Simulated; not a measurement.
Method: PBE+U (U_eff = 6 eV on X's open shell), scalar-relativistic; collinear spin; PAW, 420 eV, 10×10×10 k-mesh, Gaussian smearing of 0.05 eV; PAW files: the program's generated set soft_2.

A compound XB has these computed properties.

```
Space group                                  : Fm-3m (No. 225)
Conventional cell                            : a = 5.420 Å, b = 5.420 Å, c = 5.420 Å, α = 90.00°, β = 90.00°, γ = 90.00°
Volume                                       : 19.90 Å³/atom
Band gap                                     : zero (metallic)
Density of states at the Fermi level         : 1.7 states/(eV·atom)
Magnetic state                               : ferromagnetic
Site spin moments                            : X 7.14; B 0.37 μB
Spin moment of the cell                      : 8.04 μB
Bader charges                                : X 1.41; B -1.41 e
f electrons (orthogonalised atomic orbitals) : X 7.01
```

Sites: X on 4b, B on 4a.

Problem. Which element is X?
A. Tb
B. Gd
C. Sm
D. Eu

Solution. B. X is Gd, so the compound is GdB.

The structure was built from a prototype; whether the compound forms in it isn't claimed.

Spin–orbit coupling, which matters for such heavy elements, is left out. The run wasn't fully tested for a lower electronic state. Site moments are of spin, integrated over atomic spheres.

Timing: 8 of the runs behind this (inputs of 2 atoms) took 3.9 to 11 s of wall time each (median 4.1 s), on 2 threads of Arm Neoverse V2. Launch command: `dft run input.yaml --threads 2 --pin off --max-ram 2662MiB --backend cpu --events-out ev --progress --plain --runs-dir out`. The hosts were shared, so the times are rough. The program was a development build.
